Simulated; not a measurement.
# MgO, first-principles data

MgO:
Space group Pm-3m (No. 221); a = b = c = 2.633 Å, α = β = γ = 90.00°

```tsv
atom	site	symmetry	x	y	z
Mg	1a	m-3m	0.0000	0.0000	0.0000
O	1b	m-3m	0.5000	0.5000	0.5000
```

Space group Pm-3m (No. 221), CsCl type; conventional cell a = 2.633 Å, b = 2.633 Å, c = 2.633 Å, α = 90.00°, β = 90.00°, γ = 90.00°.

Method: PBEsol in a plane-wave PAW code. The cell and atoms are relaxed at this level. Other levels are named where they apply.

**Cell and energy**

```yaml
volume_per_atom: 9.13 Å³
density: 3.66 g/cm³
Formation energy from the elements (no fitted shifts): -2.00 eV/atom
```

**Electronic structure**

```yaml
band_gap: 2.47 eV (indirect)
valence_band_maximum: at M
conduction_band_minimum: at Γ
smallest_direct_gap_on_the_standard_path: 3.48 eV
electron_effective_mass: 0.27 mₑ (isotropic)
Weight of the conduction-edge state by species (Voronoi cells): Mg 58 %, O 42 %
hole_effective_mass: 0.48, 3.7, 3.7 mₑ (principal values)
Weight of the valence-edge state by species (Voronoi cells): O 97 %, Mg 3 %
HSE06 gap on the PBEsol cell: 4.08 eV
```

**Mechanics**

```yaml
Bulk modulus (Birch–Murnaghan fit): 147 GPa
Pressure derivative B′: 4.1
Elastic constants (relaxed ions, GPa): C11 = 580, C12 = -69.0, C44 = -55.6
mechanical_stability: unstable (C has a negative eigenvalue)
```

**Dielectric response**

```yaml
Electronic dielectric constant ε∞ (DFPT): 3.78
Static dielectric constant ε0 (ions relaxed, cell fixed): 84.5
Born charges (a third of the trace): Mg +2.14, O -2.14 e
```

**Phonons**

```yaml
Highest zone-centre frequency (without LO–TO term): 126 cm⁻¹
zone_centre_stability: no imaginary mode at Γ
dynamical_stability_on_the_path: unstable, down to 331i cm⁻¹
```

This is a known high-pressure phase of the composition, computed here at zero pressure and temperature. The PBEsol relaxation kept the symmetry of its start. The references are the lowest solids computed at this level, not always the standard phases (solids in place of the gases).

Potentials: the later of the program's two PAW sets.
